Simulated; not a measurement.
Unnamed-code input:

Unnamed-code input:
```yaml
crystal:
  lattice:
    - [-5.3159400726, 5.3159400726, 5.3159400726]
    - [5.3159400726, -5.3159400726, 5.3159400726]
    - [5.3159400726, 5.3159400726, -5.3159400726]
  atoms:
    - { symbol: Ge, position: [0.0, 0.0, 0.0] }
    - { symbol: Ge, position: [0.2709564145, 0.2709564145, 0.2709564145] }
    - { symbol: Ge, position: [0.0, 0.0, 0.7290435855] }
    - { symbol: Ge, position: [0.0, 0.7290435855, 0.0] }
    - { symbol: Ge, position: [0.7290435855, 0.0, 0.0] }
    - { symbol: Ge, position: [0.5, 0.25, 0.75] }
    - { symbol: Ge, position: [0.5, 0.75, 0.25] }
    - { symbol: Ge, position: [0.75, 0.5, 0.25] }
    - { symbol: Ge, position: [0.25, 0.5, 0.75] }
    - { symbol: Ge, position: [0.25, 0.75, 0.5] }
    - { symbol: Ge, position: [0.75, 0.25, 0.5] }
    - { symbol: Ge, position: [0.4406159062, 0.4406159062, 0.1690824802] }
    - { symbol: Ge, position: [0.271533426, 0.271533426, 0.8309175198] }
    - { symbol: Ge, position: [0.728466574, 0.5593840938, 0.0] }
    - { symbol: Ge, position: [0.5593840938, 0.728466574, 0.0] }
    - { symbol: Ge, position: [0.1690824802, 0.4406159062, 0.4406159062] }
    - { symbol: Ge, position: [0.8309175198, 0.271533426, 0.271533426] }
    - { symbol: Ge, position: [0.0, 0.728466574, 0.5593840938] }
    - { symbol: Ge, position: [0.0, 0.5593840938, 0.728466574] }
    - { symbol: Ge, position: [0.4406159062, 0.1690824802, 0.4406159062] }
    - { symbol: Ge, position: [0.271533426, 0.8309175198, 0.271533426] }
    - { symbol: Ge, position: [0.5593840938, 0.0, 0.728466574] }
    - { symbol: Ge, position: [0.728466574, 0.0, 0.5593840938] }
kpoints:
  mp_grid: { grid: [4, 4, 4] }
basis: { xc_grid: 2 }
hamiltonian:
  xc: pbe
  pseudopotentials: { kind: paw }
scf:
  occupations: { method: gaussian, width: 0.01 }
relax:
  f_tol: 0.01
  max_steps: 60
  cell: { stress_tol: 0.008 }
output: { eigenvalues: true }
```

Output (shortened):

```
Relaxation: its limit of steps is 60 (relax.max_steps)
Pseudopotentials: kind: paw
Pseudopotential: Ge, paw, valence charge 14
Functional definition: PBE
Crystal: 23 atoms, lattice volume = 600.897 Å³
Basis set: ecut = 420 eV, 11849 PW (Γ), exchange–correlation on 128×128×128 points (8 copies of the dense FFT grid, shifted against one another)
Bands: 194, of which v1, the nominal top of the filled ones, is band 161 counted from 1 (160 counted from 0)
Symmetry: 24 space group operations
Space group: I-43m (ITA 217), of the structure as read, at distance tolerance 8.4e-5 Å
k-points: 8 of 64 (time reversal used)
Initial wavefunctions: pseudopotential atomic-orbital guess
Eigensolver: davidson
Functional: x = pbe(κ = 0.804, μ = 0.2195149727645171), c = pbe(β = 0.06672455060314922)
all-band conjugate gradients solve this SCF's bands
SCF 1 converged in 8 iterations: F = -98782.862699 eV  dr2 = 4.03e-8
relax step   1: F+E_penalty+E_count = -98782.86269921 eV  Δ(F+E_penalty+E_count) = +0.000e0 eV  max|allowed force component| = 2.265e-3 eV/Å  Δτ_max = 0.0000 Å  P = +0.008 GPa  Ω = 600.897 Å³  (8 SCF iters, dr2 threshold 1.00e-7 eV, accepted)
density extrapolation: transplant  |δρ|_rms = 2.912e-2 e/Å³  SAD shift = 1.496e-3 e/Å³
Crystal: 23 atoms, lattice volume = 600.982 Å³
Initial density: handed on by an earlier stage of this run
Initial wavefunctions: those handed on with the density
SCF 2 converged in 6 iterations: F = -98782.862694 eV  dr2 = 7.52e-11
relax step   2: F+E_penalty+E_count = -98782.86269386 eV  Δ(F+E_penalty+E_count) = +5.350e-6 eV  max|allowed force component| = 4.159e-4 eV/Å  Δτ_max = 0.0003 Å  P = +0.001 GPa  Ω = 600.982 Å³  energy of the carried Pulay correction = -1.211e-5 eV  (6 SCF …
Crystal: 23 atoms, lattice volume = 600.982 Å³
Initial wavefunctions: pseudopotential atomic-orbital guess (no wavefunctions were taken with the density)
SCF 3 converged in 6 iterations: F = -98782.862694 eV  dr2 = 2.61e-12
relax step   3: F+E_penalty+E_count = -98782.86269386 eV  Δ(F+E_penalty+E_count) = +0.000e0 eV  max|allowed force component| = 4.158e-4 eV/Å  Δτ_max = 0.0000 Å  P = +0.001 GPa  Ω = 600.982 Å³  stress off target by 1.21e-3 GPa  SCF on the basis re-selected at …
SCF converged after 6 iterations
Stability not checked: this state was not tested for a lower state beside it, because too few of the mixer's solves of this state at the end of the SCF gave a …
Free energy (F): -98782.862694 eV
Harris-Foulkes:  -98782.862694 eV  (|F-HF|=2.91e-11)
Internal energy: -98782.862694 eV  (E = F + TS)
E sigma→0 (E₀):  -98782.862694 eV
Fermi energy:    6.516794 eV
--- Per-component energies (eV) ---
  E_band       = -3957.646216
  E_kinetic    = 2549.531722
  E_local      = -62908.099300  (includes V_loc(G=0)·N_el)
  E_nonlocal   = 9617.884304
  E_hartree    = 27723.128387
  E_xc         = -1731.009338
  E_vxc        = -1476.205824  (∫ρ·V_xc dr)
  E_paw        = -46451.369510  (= ΣΔE_a)
  E_vpaw       = -7187.020316  (= ΣTr[D̂ρ^β])
  E_aug_tail   = 0.006589  (compensation charges beyond the density's cutoff)
  E_ewald      = -27582.935548
  E_smearing   =  0.000000  (= −TS)
  E_closure    =  0.000000  (closes the sum)
  Σ components = -98782.862694   (vs F -98782.862694, Δ=0.00e0)
--- Forces (eV/Å), atoms counted from 1 ---
  atom   1  Ge     0.00000000     0.00000000     0.00000000
  atom   2  Ge    -0.00017536    -0.00017536    -0.00017536
  atom   3  Ge     0.00017536     0.00017536    -0.00017536
  atom   4  Ge     0.00017536    -0.00017536     0.00017536
  atom   5  Ge    -0.00017536     0.00017536     0.00017536
  atom   6  Ge     0.00000000     0.00000000     0.00000000
  atom   7  Ge     0.00000000     0.00000000     0.00000000
  atom   8  Ge     0.00000000     0.00000000     0.00000000
  atom   9  Ge     0.00000000     0.00000000     0.00000000
  atom  10  Ge     0.00000000     0.00000000     0.00000000
  atom  11  Ge     0.00000000     0.00000000     0.00000000
  atom  12  Ge     0.00020242     0.00020242    -0.00041576
  atom  13  Ge    -0.00020242    -0.00020242    -0.00041576
  atom  14  Ge    -0.00020242     0.00020242     0.00041576
  atom  15  Ge     0.00020242    -0.00020242     0.00041576
  atom  16  Ge    -0.00041576     0.00020242     0.00020242
  atom  17  Ge    -0.00041576    -0.00020242    -0.00020242
  atom  18  Ge     0.00041576    -0.00020242     0.00020242
  atom  19  Ge     0.00041576     0.00020242    -0.00020242
  atom  20  Ge     0.00020242    -0.00041576     0.00020242
  atom  21  Ge    -0.00020242    -0.00041576    -0.00020242
  atom  22  Ge     0.00020242     0.00041576    -0.00020242
  atom  23  Ge    -0.00020242     0.00041576     0.00020242
  max |Σ_I F_I| component: 9.19e-17 eV/Å
--- Stress (GPa, compression-positive) ---
        0.001208       0.000000       0.000000
        0.000000       0.001208       0.000000
        0.000000       0.000000       0.001208
  P = ⅓ Tr σ = 0.0012 GPa (0.012 kbar)
  The stress holds the Pulay correction. Without it, at fixed plane waves, as pw.x and ABINIT print it: P = -0.0218 GPa
  The stress includes an estimate of the error left by incomplete SCF convergence (largest component  0.0000 GPa; it does not cover the PAW one-centre terms).
--- Band table (eV; the first three rows and the last of 8) ---
  k-point 0: bands = ["-17.9617", "-17.9617", "-17.9617", "-17.9589", "-17.9589", "-17.9500", "-17.9500", "-17.9500", "-17.9490", "-17.9490", "-17.9490", "-17.9322", "-17.9050", "-17.9050", "-17.9050", "-17.9048", "-17.9048", "-17.9048", "-17.8980", …
  k-point 1: bands = ["-17.9621", "-17.9616", "-17.9614", "-17.9606", "-17.9576", "-17.9556", "-17.9512", "-17.9506", "-17.9471", "-17.9467", "-17.9466", "-17.9276", "-17.9115", "-17.9106", "-17.9073", "-17.9034", "-17.9016", "-17.9014", "-17.9002", …
  k-point 2: bands = ["-17.9631", "-17.9623", "-17.9614", "-17.9609", "-17.9588", "-17.9543", "-17.9536", "-17.9508", "-17.9453", "-17.9451", "-17.9446", "-17.9259", "-17.9149", "-17.9135", "-17.9074", "-17.9026", "-17.8988", "-17.8977", "-17.8962", …
  k-point 7: bands = ["-17.9671", "-17.9671", "-17.9599", "-17.9599", "-17.9599", "-17.9496", "-17.9496", "-17.9496", "-17.9466", "-17.9466", "-17.9466", "-17.9185", "-17.9042", "-17.9042", "-17.9042", "-17.9018", "-17.9018", "-17.9018", "-17.8977", …
  band table: 194 of 194 bands, residual norms ≤ 1.0e-3 eV
--- Relaxed structure (2 steps of the walk, 2 accepted, 1 SCFs on fresh bases) ---
  F+E_penalty+E_count = -98782.86269386 eV   max|allowed force component| = 4.158e-4 eV/Å   (the final SCF, on the basis selected at the relaxed cell)
to start a new deck from the relaxed geometry:
  cell:  # Å, volume = 600.9818 Å³
    - [-5.316189265854903, 5.316189265854903, 5.316189265854903]
    - [5.316189265854903, -5.316189265854903, 5.316189265854903]
    - [5.316189265854903, 5.316189265854903, -5.316189265854903]
  atoms:
    - { symbol: Ge, position: [0.0, 0.0, 0.0] }
    - { symbol: Ge, position: [0.27096011414601934, 0.27096011414601934, 0.27096011414601934] }
    - { symbol: Ge, position: [0.0, 0.0, 0.7290398858539806] }
    - { symbol: Ge, position: [0.0, 0.7290398858539806, 0.0] }
    - { symbol: Ge, position: [0.7290398858539806, 0.0, 0.0] }
    - { symbol: Ge, position: [0.49999999999999994, 0.24999999999999997, 0.7499999999999999] }
    - { symbol: Ge, position: [0.49999999999999994, 0.7499999999999999, 0.24999999999999997] }
    - { symbol: Ge, position: [0.7499999999999999, 0.49999999999999994, 0.24999999999999997] }
    - { symbol: Ge, position: [0.24999999999999997, 0.49999999999999994, 0.7499999999999999] }
    - { symbol: Ge, position: [0.24999999999999997, 0.7499999999999999, 0.49999999999999994] }
    - { symbol: Ge, position: [0.7499999999999999, 0.24999999999999997, 0.49999999999999994] }
    - { symbol: Ge, position: [0.4406028141726577, 0.4406028141726577, 0.169049352217625] }
    - { symbol: Ge, position: [0.2715534619550327, 0.2715534619550327, 0.8309506477823747] }
    - { symbol: Ge, position: [0.7284465380449673, 0.5593971858273422, 0.0] }
    - { symbol: Ge, position: [0.5593971858273422, 0.7284465380449673, 0.0] }
    - { symbol: Ge, position: [0.16904935221762502, 0.4406028141726577, 0.4406028141726577] }
    - { symbol: Ge, position: [0.8309506477823747, 0.2715534619550327, 0.2715534619550327] }
    - { symbol: Ge, position: [0.0, 0.7284465380449673, 0.5593971858273422] }
    - { symbol: Ge, position: [0.0, 0.5593971858273422, 0.7284465380449673] }
    - { symbol: Ge, position: [0.4406028141726577, 0.16904935221762502, 0.4406028141726577] }
    - { symbol: Ge, position: [0.2715534619550327, 0.8309506477823747, 0.2715534619550327] }
    - { symbol: Ge, position: [0.5593971858273422, 0.0, 0.7284465380449673] }
    - { symbol: Ge, position: [0.7284465380449673, 0.0, 0.5593971858273422] }
```

Cost: very roughly 4 core-minutes on shared cores.

The start of the workflow was typed in or built on a structure type; neither database checked (COD, Materials Project) lists it. It is not the phase usual at ambient conditions (space group No. 227). The PBE relaxation kept the symmetry of its start; whether a distortion lowers the energy is not shown. Spin–orbit coupling is left out wherever it is not named.

Potentials: the later of the program's two PAW sets.

The unnamed code is a plane-wave DFT program.
